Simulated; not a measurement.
How far is this YSi6 from the hull?

All numbers below come from DFT PBE, scalar-relativistic, plane waves, PAW. All cells share a 420 eV cutoff and Γ-centred k meshes spaced at most about 0.3 Å⁻¹ (about 0.25 or finer for metals, 2π included). No spin polarisation.

Energies over the elements count from the elements' standard structures at the same level, with no fitted energy shifts.

Temperature and zero-point effects are left out.

The competitors are the elements and 3 reference phases of this chemical system (from databases or known types: Y5Si3, YSi, YSi2), relaxed at the same level; other known phases may be missing.

The candidate was reached from: 5-connected net of one element, guests in its cages.

```
Y Si
1.0
     2.86267    1.65276    4.19328
    -2.86267    1.65276    4.19328
     0.00000   -3.30553    4.19328
Y Si
1 6
Cartesian
  0.0000 0.0000 6.2899
  0.0000 -1.4479 3.3337
  1.2539 0.7240 3.3337
  -1.2539 0.7240 3.3337
  -1.2539 -0.7240 9.2461
  0.0000 1.4479 9.2461
  1.2539 -0.7240 9.2461
```

The lowest competing mixture at this composition:

```json
{"phase": "Si", "space group": "-", "source": "element", "share of atoms": "0.7143", "ΔE_f (eV/atom)": "-0.0007"}
{"phase": "YSi", "space group": "Cmcm (No. 63)", "source": "Materials Project", "share of atoms": "0.2857", "ΔE_f (eV/atom)": "-0.861"}
```

The lowest database cell of Si (-0.0007) lies slightly below the reference, hence the non-zero entry.

Q: What are the hull's energy here, the candidate's formation energy and its margin?

A: The hull lies at -0.246 eV/atom, the weighted sum of the last column. The candidate has 0.019 eV/atom, which is 0.27 eV/atom above it. The candidate matches no cell in the subsets of the Crystallography Open Database and the Materials Project at hand. The margin is far too high for a likely synthesis. It holds Si–Si bonds in all directions (shortest 2.51 Å).
